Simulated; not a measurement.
A distorted cell of ZrSnTe (space group P4/nmm before the distortion):

```yaml
crystal:
  lattice:
    - [4.01242, 0.00000, 0.00000]
    - [0.00000, 4.01242, 0.00000]
    - [0.00000, 0.00000, 17.23480]
  atoms:
    - { symbol: Zr, position: [0.50000, 0.02991, 0.13223] }
    - { symbol: Zr, position: [0.50000, 0.97009, 0.63223] }
    - { symbol: Zr, position: [0.00000, 0.47009, 0.36777] }
    - { symbol: Zr, position: [0.00000, 0.52991, 0.86777] }
    - { symbol: Sn, position: [0.00000, 0.99333, 0.00000] }
    - { symbol: Sn, position: [0.00000, 0.00667, 0.50000] }
    - { symbol: Sn, position: [0.50000, 0.49333, 0.00000] }
    - { symbol: Sn, position: [0.50000, 0.50667, 0.50000] }
    - { symbol: Te, position: [0.50000, 0.01971, 0.30925] }
    - { symbol: Te, position: [0.50000, 0.98029, 0.80925] }
    - { symbol: Te, position: [0.00000, 0.48029, 0.19075] }
    - { symbol: Te, position: [0.00000, 0.51971, 0.69075] }
```

The numbers are results of LDA (plane waves to 420 eV, PAW, scalar-relativistic), not measurements. k mesh 12×12×3 (Γ-centred), Fermi-Dirac smearing 0.05 eV. Compression counts positive. With partly filled bands, energies and forces of such displacements shift with the k mesh and the smearing. At this level the filled and empty bands of undistorted ZrSnTe overlap by about 0.2 eV, so it has no gap. Spin-orbit coupling is left out, though Te is heavy. This structure of ZrSnTe comes from the Materials Project and wasn't matched to a measured cell, so whether it has been observed is unchecked. ZrSnTe is run without spin polarisation. ZrSnTe was relaxed with its symmetry unable to fall.

Question: What forces act on the atoms (eV/Å, Cartesian)?

Answer: 
```tsv
atom	Fx	Fy	Fz
Zr1	0.000	-1.203	-0.054
Zr2	0.000	1.203	-0.054
Zr3	0.000	1.203	0.054
Zr4	0.000	-1.203	0.054
Sn5	0.000	0.339	0.073
Sn6	0.000	-0.339	0.073
Sn7	0.000	0.339	-0.073
Sn8	0.000	-0.339	-0.073
Te9	0.000	-1.101	-0.089
Te10	0.000	1.101	-0.089
Te11	0.000	1.101	0.089
Te12	0.000	-1.101	0.089
```

Question: Give the stress tensor in GPa and the pressure.

Answer: 
```
    1.3      0.0      0.0
    0.0      1.1      0.0
    0.0      0.0      0.8
```
The pressure, a third of the trace, is 1.1 GPa.

(A displaced cell: forces are minus the slopes of the energy, force constants its curvatures, and phonons follow from these.)
